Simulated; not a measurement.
A run. Input:

Input:
```yaml
crystal:
  lattice:
    - [0.0, 2.0520216399, 2.0520216399]
    - [2.0520216399, 0.0, 2.0520216399]
    - [2.0520216399, 2.0520216399, 0.0]
  atoms:
    - { symbol: V, position: [0.5, 0.5, 0.5], spin: -0.36 }
    - { symbol: N, position: [0.0, 0.0, 0.0], spin: 0.0 }
kpoints:
  mp_grid: { grid: [17, 17, 17] }
hamiltonian:
  xc: r2scan
  pseudopotentials: { paw: { folder: ./paw }, kind: paw }
magnetization: { spin_polarized: true }
scf:
  occupations: { method: gaussian, width: 0.05 }
checkpoint: { read: metal.run }
output: { write_density: true, elf: true, volumetric_format: npy }
basis: { fft_grid_basis: typed }
```

Output (shortened):

```
Pseudopotentials: kind: paw
Pseudopotential: V, paw, valence charge 13
Pseudopotential: N, paw, valence charge 5
Functional definition: r2SCAN
Crystal: 2 atoms, lattice volume = 17.281 Å³
Basis set: ecut = 500 eV, 411 PW (Γ), exchange–correlation on 96×96×96 points (64 copies of the dense FFT grid, shifted against one another)
Bands: 18, of which v1, the nominal top of the filled ones, is band 9 counted from 1 (8 counted from 0)
Symmetry: 48 space group operations
Space group: Fm-3m (ITA 225), of the structure as read, at distance tolerance 2.6e-5 Å
k-points: 165 of 4913
PAW frozen core: V, regenerated for the run's functional
PAW frozen core: N, regenerated for the run's functional
Initial density: read from a saved state, or passed on in memory by an earlier SCF of this step, an earlier step, the calling program or the single point that …
Stability of the state it starts from, as read at its close in the collinear treatment (another_mixer)
Starting moments: Σ|m| = 0.36 μB on 1 of 2 sites; this step starts from the density that it was given
Initial wavefunctions: pseudopotential atomic-orbital guess
Eigensolver: davidson
Functional: x = r2scan, c = r2scan; τ floored in thin density (d = 2e-4 eV/Å³)
iter 1 solved again at ethr=2.35e-8 eV; its pass at ethr=3.10e-3 eV (dr2=4.24e-6 eV) is discarded
SCF iter   1: F=—  HF=-3304.167764 eV  |F-HF|=—  |Δ(HF+E_count)|=         —  Δρ=7.22e-8 (↑3.95e-8 ↓7.22e-8)  dr2=2.86e-13  dr2_τ=1.00e-13  dr2_m=2.96e-13  M=-0.347 μB ∫|m|=0.361 μB  β_m=1.20  ethr=2.35e-8  ⟨swp⟩=2.5  Hψ=40893  notcnv=0
all-band conjugate gradients solve this SCF's bands
preconditioner: auto → none
SCF iter   2: F=-3304.167764 eV  HF=-3304.167764 eV  |F-HF|=4.55e-13  |Δ(HF+E_count)|=  3.40e-10  Δρ=3.30e-8 (↑1.91e-8 ↓3.30e-8)  dr2=1.86e-13  dr2_τ=9.18e-14  dr2_m=1.10e-14  M=-0.347 μB ∫|m|=0.361 μB  ethr=1.00e-12  ⟨swp⟩=3.6  Hψ=14387  notcnv=0
SCF 1 converged in 2 iterations: F = -3304.167764 eV  dr2 = 1.86e-13
Crystal: 2 atoms, lattice volume = 17.281 Å³
Initial wavefunctions: those read from a saved state, or passed on in memory by an earlier step or the calling program
iter 1 solved again at ethr=1.00e-12 eV; its pass at ethr=5.56e-6 eV (dr2=1.56e-13 eV) is discarded
SCF iter   1: F=—  HF=-3304.167764 eV  |F-HF|=—  |Δ(HF+E_count)|=         —  Δρ=3.08e-8 (↑1.66e-8 ↓3.08e-8)  dr2=1.56e-13  dr2_τ=8.86e-14  dr2_m=1.16e-14  M=-0.347 μB ∫|m|=0.361 μB  ethr=1.00e-12  ⟨swp⟩=1.0  Hψ=33698  notcnv=0
preconditioner: auto → none
SCF iter   2: F=—  HF=-3304.175659 eV  |F-HF|=—  |Δ(HF+E_count)|=   7.90e-3  Δρ=3.22e-2 (↑8.34e-3 ↓3.22e-2)  dr2=1.95e-1  dr2_τ=4.43e-3  dr2_m=4.18e-2  M=-1.257 μB ∫|m|=1.298 μB  ethr=5.56e-6  ⟨swp⟩=1.0  Hψ=30889  notcnv=0
SCF iter   3: F=—  HF=-3304.153930 eV  |F-HF|=—  |Δ(HF+E_count)|=   2.17e-2  Δρ=4.25e-3 (↑4.25e-3 ↓3.64e-3)  dr2=1.08e-4  dr2_τ=1.08e-4  dr2_m=2.41e-3  M=-1.052 μB ∫|m|=1.094 μB  ethr=5.56e-6  ⟨swp⟩=1.0  Hψ=18197  notcnv=0
SCF iter   4: F=—  HF=-3304.163572 eV  |F-HF|=—  |Δ(HF+E_count)|=   9.64e-3  Δρ=5.42e-4 (↑4.92e-4 ↓5.42e-4)  dr2=7.07e-7  dr2_τ=1.72e-6  dr2_m=4.23e-5  M=-0.634 μB ∫|m|=0.657 μB  ethr=5.56e-6  ⟨swp⟩=1.0  Hψ=14687  notcnv=0
SCF iter   5: F=—  HF=-3304.167753 eV  |F-HF|=—  |Δ(HF+E_count)|=   4.18e-3  Δρ=2.31e-4 (↑2.05e-4 ↓2.31e-4)  dr2=1.21e-5  dr2_τ=9.89e-7  dr2_m=2.97e-6  M=-0.354 μB ∫|m|=0.369 μB  ethr=4.17e-7  ⟨swp⟩=1.0  Hψ=18483  notcnv=0
an SCF towards Hund's moment on open shells that bore less, with the run's symmetry operations kept, reached no lower state that the run goes on to …
Stability not checked (another_mixer)
SCF converged after 2 iterations
Magnetization: -0.3466 μB (8.8267 up, 9.1733 down)
Absolute magnetization: 0.3608 μB (∫|ρ↑−ρ↓|, with the PAW one-centre terms)
Spin contamination: 0.0019 ħ² per cell (⟨S²⟩ above its minimum at these occupations)
Per-site moments (μB) at R_I (Å): [(-0.287998687332449, 0.8464589264587501), (0.005902497400396097, 0.8464589264587501)]
Free energy (F): -3304.167764 eV
Harris-Foulkes:  -3304.167764 eV  (|F-HF|=4.55e-13)
Internal energy: -3304.166063 eV  (E = F + TS)
E sigma→0 (E₀):  -3304.166913 eV
Entropy (-TS):   -0.001701 eV (-0.851 meV/atom)
Fermi energy:    18.850670 eV
--- Per-component energies (eV) ---
  E_band       = -116.020569
  E_kinetic    = 427.962516
  E_local      = -1019.308891  (includes V_loc(G=0)·N_el)
  E_nonlocal   = 115.671172
  E_hartree    = 416.236975
  E_xc         = -170.773949
  E_vxc        = -245.565663  (∫ρ·V_xc dr)
  E_paw        = -1264.725319  (= ΣΔE_a)
  E_vpaw       = -242.684501  (= ΣTr[D̂ρ^β])
  E_aug_tail   = 0.000564  (compensation charges beyond the density's cutoff)
  E_vtau       = 15.430300  (kinetic-family band-sum trace: ∫τ·v_τ [+ j·A + Jᵃ·Aᵃ] dr)
  E_ewald      = -1808.933786
  E_core_change = -0.295345  (= ΣΔE_core)
  E_smearing   = -0.001701  (= −TS)
  E_closure    =  0.000000  (closes the sum)
  Σ components = -3304.167764   (vs F -3304.167764, Δ=0.00e0)
  [band-id]    e_kinetic+e_local+e_nonlocal+2·e_hartree+e_vxc+e_vpaw+e_augmentation_tail+e_vtau = -116.020554   (vs E_band -116.020569, Δ=1.52e-5)
--- Band table (eV; the first three rows and the last of 330) ---
  k-point 0 ↑: bands = ["-49.0415", "-21.5261", "-21.5261", "-21.5261", "-0.3448", "16.3391", "16.3391", "16.3391", "17.4837", "17.4837", "17.4837", "18.5977", "18.5977", "25.5696", "33.8512", "39.4621", "39.4621", "39.4621"]
  k-point 1 ↑: bands = ["-49.0389", "-21.5449", "-21.5277", "-21.5277", "-0.2715", "15.8454", "15.9447", "15.9447", "17.6007", "17.6007", "17.7766", "18.9891", "18.9891", "25.7631", "33.8128", "39.3920", "39.3920", "39.4985"]
  k-point 2 ↑: bands = ["-49.0314", "-21.5984", "-21.5322", "-21.5322", "-0.0568", "14.8887", "15.2158", "15.2158", "17.8168", "17.8168", "18.1978", "19.8343", "19.8343", "26.2704", "33.6298", "39.1347", "39.1347", "39.7289"]
  k-point 164 ↓: bands = ["-49.3869", "-22.3018", "-22.2706", "-22.1570", "1.9099", "11.9850", "12.2829", "12.5425", "18.5796", "18.9211", "19.8071", "21.1074", "21.9096", "31.6947", "31.8547", "32.9417", "36.8481", "42.1343"]
  band table: 18 of 18 bands, residual norms ≤ 1.0e-3 eV
```

Cost: around 120 core-seconds (rough) on shared cores.

Symmetry was held in the r²SCAN relaxation. Magnetic state: ferromagnetic, the only order run, not a proven ground state. The cell computed holds one magnetic atom, so no antiferromagnetic order was within reach. Other orbital occupations within this spin state were not tried. No Hubbard U is applied. Point labels and valley counts follow the cell and symmetry of the run, lower than the named group.

Potentials: the earlier of the program's two PAW sets.

The program is a plane-wave DFT code.
